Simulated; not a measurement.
W:
```yaml
crystal:
  lattice:
    - [3.06360, 0.00000, 0.00000]
    - [-1.53180, 2.65316, 0.00000]
    - [0.00000, 0.00000, 30.00000]
  atoms:
    - { symbol: W, position: [0.33333, 0.66667, 0.47172] }
    - { symbol: W, position: [0.66667, 0.33333, 0.52828] }
```
Free-standing layer in the xy plane with vacuum along z and no interaction between images.

Relaxed with r²SCAN+D4.

Task: All from r²SCAN+D4 (plane waves, PAW), unless another level is named. Give the electronic character.

Result: metallic.

Task: Give the gap with spin–orbit coupling.

Result: none.

Task: Next, the work function?

Result: 4.11 eV.

Space group P-3m1 (buckled honeycomb). The layer was typed in or built on a layer type; whether it exists free-standing was not checked. The r²SCAN+D4 relaxation kept the symmetry of its start; whether a distortion lowers the energy is not shown. The workflow began spin-polarised and lost its moments. The pairwise dispersion correction was not fitted to metals. Spin–orbit coupling is left out wherever it is not named.

Potentials: the later of the program's two PAW sets.
